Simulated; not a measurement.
Input file for the unnamed code:

Unnamed-code input:
```yaml
crystal:
  lattice:
    - [2.6425850738, 0.0, 0.0]
    - [0.0, 2.6425850738, 0.0]
    - [0.0, 0.0, 5.3566055632]
  atoms:
    - { symbol: Ga, position: [0.0, 0.0, 0.5] }
    - { symbol: As, position: [0.0, 0.0, 0.0] }
kpoints:
  mp_grid: { grid: [15, 15, 8] }
  band_path:
    path:
      - [[0.0, 0.0, 0.0], [0.0, 0.5, 0.0], [0.5, 0.5, 0.0], [0.0, 0.0, 0.0], [0.0, 0.0, 0.5], [0.0, 0.5, 0.5], [0.5, 0.5, 0.5], [0.0, 0.0, 0.5]]  # Γ-X-M-Γ-Z-R-A-Z
      - [[0.0, 0.5, 0.0], [0.0, 0.5, 0.5]]  # X-R
      - [[0.5, 0.5, 0.0], [0.5, 0.5, 0.5]]  # M-A
    npoints: 12
basis: { xc_grid: 2 }
hamiltonian:
  xc: lda
  pseudopotentials: { paw: { folder: ./paw }, kind: paw }
scf:
  n_extra_bands: 8
  convergence: { dr2_threshold: 0.0000000001 }
  occupations: { method: gaussian, width: 0.05 }
checkpoint: { write: metal.run }
output:
  forces: true
  stress: true
  eigenvalues: true
  cutoff_correction: 700 eV
  dos:
    e_range: [-15.0, 12.0]
    de: 0.05
    nscf_kmesh: { grid: [23, 23, 12] }
    projected: { site_lists: { cell: [As, Ga] } }
```

Output (shortened):

```
Pseudopotentials: kind: paw
Pseudopotential: Ga, paw, valence charge 13
Pseudopotential: As, paw, valence charge 15
Functional definition: SPW92
Crystal: 2 atoms, lattice volume = 37.407 Å³
Basis set: ecut = 420 eV, 733 PW (Γ), exchange–correlation on 36×36×72 points (8 copies of the dense FFT grid, shifted against one another)
Bands: 22, of which v1, the nominal top of the filled ones, is band 14 counted from 1 (13 counted from 0)
Symmetry: 16 space group operations
Space group: P4/mmm (ITA 123), of the structure as read, at distance tolerance 3.3e-5 Å
k-points: 180 of 1800
PAW frozen core: Ga, regenerated for the run's functional, and the local potential with it
PAW frozen core: As, regenerated for the run's functional, and the local potential with it
Initial density: superposition of atomic densities (chi_scale 0.1, normalization cell, long waves kept (reshape's long-wave potential 0.08 eV rms))
Initial wavefunctions: pseudopotential atomic-orbital guess
Eigensolver: davidson
Functional: x = slater, c = lda
SCF iter   1: F=—  HF=-8481.124091 eV  |F-HF|=—  |Δ(HF+E_count)|=         —  Δρ=4.20e-2  dr2=2.51e0  ethr=3.10e-3  ⟨swp⟩=5.5  Hψ=18431  notcnv=0  defer=10
all-band conjugate gradients solve this SCF's bands
preconditioner: auto → none
SCF iter   2: F=—  HF=-8480.981315 eV  |F-HF|=—  |Δ(HF+E_count)|=   1.43e-1  Δρ=3.24e-2  dr2=1.87e0  ethr=3.10e-3  ⟨swp⟩=2.0  Hψ=6140  notcnv=0  defer=467
SCF iter   3: F=—  HF=-8480.621645 eV  |F-HF|=—  |Δ(HF+E_count)|=   3.60e-1  Δρ=1.43e-2  dr2=2.86e-1  ethr=3.10e-3  ⟨swp⟩=2.6  Hψ=4826  notcnv=0  defer=467
SCF iter   4: F=—  HF=-8480.553577 eV  |F-HF|=—  |Δ(HF+E_count)|=   6.81e-2  Δρ=7.57e-3  dr2=8.95e-3  ethr=1.02e-3  ⟨swp⟩=2.9  Hψ=7532  notcnv=0  defer=485
SCF iter   5: F=—  HF=-8480.548236 eV  |F-HF|=—  |Δ(HF+E_count)|=   5.34e-3  Δρ=9.61e-4  dr2=1.57e-4  ethr=3.20e-5  ⟨swp⟩=2.0  Hψ=6150  notcnv=0  defer=485
SCF iter   6: F=—  HF=-8480.548223 eV  |F-HF|=—  |Δ(HF+E_count)|=   1.32e-5  Δρ=3.60e-4  dr2=2.01e-5  ethr=5.62e-7  ⟨swp⟩=2.2  Hψ=5795  notcnv=0  defer=485
SCF iter   7: F=—  HF=-8480.548233 eV  |F-HF|=—  |Δ(HF+E_count)|=   9.48e-6  Δρ=5.71e-5  dr2=1.20e-6  ethr=7.18e-8  ⟨swp⟩=2.9  Hψ=5981  notcnv=0  defer=485
SCF iter   8: F=—  HF=-8480.548231 eV  |F-HF|=—  |Δ(HF+E_count)|=   1.80e-6  Δρ=1.24e-5  dr2=3.56e-8  ethr=4.28e-9  ⟨swp⟩=2.0  Hψ=5992  notcnv=0  defer=485
SCF iter  10: F=-8480.548231 eV  HF=-8480.548231 eV  |F-HF|=1.27e-11  |Δ(HF+E_count)|=  1.62e-10  Δρ=1.39e-7  dr2=1.15e-11  ethr=1.00e-12  ⟨swp⟩=9.8  Hψ=20363  notcnv=0
SCF 1 converged in 10 iterations: F = -8480.548231 eV  dr2 = 1.15e-11
NSCF: frozen V_eff on 111 k-points
NSCF: frozen V_eff on 546 k-points
SCF converged after 10 iterations
Free energy (F): -8480.548231 eV
Harris-Foulkes:  -8480.548231 eV  (|F-HF|=1.27e-11)
Internal energy: -8480.547132 eV  (E = F + TS)
E sigma→0 (E₀):  -8480.547681 eV
Entropy (-TS):   -0.001099 eV (-0.550 meV/atom)
Estimated correction to a cutoff of 700 eV: -0.002054 eV
Fermi energy:    10.496607 eV
--- Per-component energies (eV) ---
  E_band       = -261.423608
  E_kinetic    = 210.344510
  E_local      = -3088.825071  (includes V_loc(G=0)·N_el)
  E_nonlocal   = -484.244023
  E_hartree    = 1875.815452
  E_xc         = -134.531269
  E_vxc        = -131.839815  (∫ρ·V_xc dr)
  E_paw        = -3842.357142  (= ΣΔE_a)
  E_vpaw       = -518.489905  (= ΣTr[D̂ρ^β])
  E_aug_tail   = -0.000186  (compensation charges beyond the density's cutoff)
  E_ewald      = -3020.553114
  E_core_change = 3.803710  (= ΣΔE_core)
  E_smearing   = -0.001099  (= −TS)
  E_closure    =  0.000000  (closes the sum)
  Σ components = -8480.548231   (vs F -8480.548231, Δ=0.00e0)
  [band-id]    e_kinetic+e_local+e_nonlocal+2·e_hartree+e_vxc+e_vpaw+e_augmentation_tail = -261.423587   (vs E_band -261.423608, Δ=2.13e-5)
--- Forces (eV/Å), atoms counted from 1 ---
  atom   1  Ga     0.00000000     0.00000000     0.00000000
  atom   2  As     0.00000000     0.00000000     0.00000000
  max |Σ_I F_I| component: 0.0 eV/Å
--- Stress (GPa, compression-positive) ---
       -0.000898       0.000000       0.000000
        0.000000      -0.000898       0.000000
        0.000000       0.000000       0.002955
  P = ⅓ Tr σ = 0.0004 GPa (0.004 kbar)
  The stress holds the Pulay correction. Without it, at fixed plane waves, as pw.x and ABINIT print it: P = -0.0317 GPa
  The stress includes an estimate of the error left by incomplete SCF convergence (largest component 0.0000 GPa).
--- Band table (eV; the first three rows and the last of 180) ---
  k-point 0: bands = ["-25.7202", "-25.5891", "-25.5885", "-25.5480", "-25.5480", "-4.7821", "-4.7328", "-4.2638", "-4.2638", "-4.1684", "-3.8446", "2.1498", "4.4222", "15.8222", "15.8222", "17.0200", "20.2175", "20.7410", "22.0151", "22.0151", "22.8937", "25.2522"]
  k-point 1: bands = ["-25.7202", "-25.5891", "-25.5885", "-25.5480", "-25.5480", "-4.7821", "-4.7142", "-4.2638", "-4.2638", "-4.1684", "-3.8337", "1.7205", "5.0611", "15.8449", "15.8449", "15.9046", "20.2434", "21.4882", "21.8554", "21.8554", "23.4101", "24.9613"]
  k-point 2: bands = ["-25.7202", "-25.5891", "-25.5884", "-25.5480", "-25.5480", "-4.7821", "-4.6694", "-4.2640", "-4.2640", "-4.1684", "-3.8036", "1.0406", "6.3780", "13.9360", "15.9015", "15.9015", "20.3096", "21.5118", "21.5118", "22.0349", "24.4439", "25.2000"]
  k-point 179: bands = ["-25.6638", "-25.5815", "-25.5815", "-25.5433", "-25.5231", "-4.6222", "-4.4633", "-4.4624", "-4.2961", "-4.0204", "3.2960", "7.1120", "7.2225", "8.6285", "10.9088", "11.0777", "14.1893", "16.1568", "16.7005", "18.0233", "21.3255", "21.3616"]
  band table: 22 of 22 bands, residual norms ≤ 1.0e-3 eV
```

Cost: roughly 11 core-seconds on shared cores.

The first step of the workflow began from a Materials Project structure, measured or hypothetical; the Crystallography Open Database copy checked does not list it. It is not the phase usual at ambient conditions (space group No. 216). The LDA relaxation kept the symmetry of its start; of distortions, only those at the zone centre were tested. Scalar-relativistic: spin–orbit coupling is off unless named, which matters more the heavier the elements.

Potentials: the earlier of the program's two PAW sets. The files were generated under PBE; for other functionals the program regenerates the frozen cores, and for LDA and PBEsol the local potential too.

The unnamed code is a plane-wave DFT program.
